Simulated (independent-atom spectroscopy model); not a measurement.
**YDyFe₂O₆: ion backscattering**

Material: YDyFe₂O₆, density 6.517 g/cm³ (from a DFT-relaxed cell). Calculated for a thin film: kinematic factor at the mean atomic weight, Rutherford cross section in the laboratory frame with L'Ecuyer screening, area = atoms × cross section. Energy loss, isotope splitting and nuclear resonances are left out, resolution is ideal, and atoms about as light as the ion give no peak.

Conditions: 0.3 MeV ¹H ions, scattering angle 170°.

| energy (keV) | assignment | relative intensity | kinematic factor | cross section (b/sr) |
| --- | --- | --- | --- | --- |
| 233.6 | O | 9.1 | 0.7786 | 0.926 |
| 279.3 | Fe | 32.0 | 0.9309 | 9.75 |
| 286.8 | Y | 35.7 | 0.9560 | 21.7 |
| 292.7 | Dy | 100.0 | 0.9757 | 60.9 |
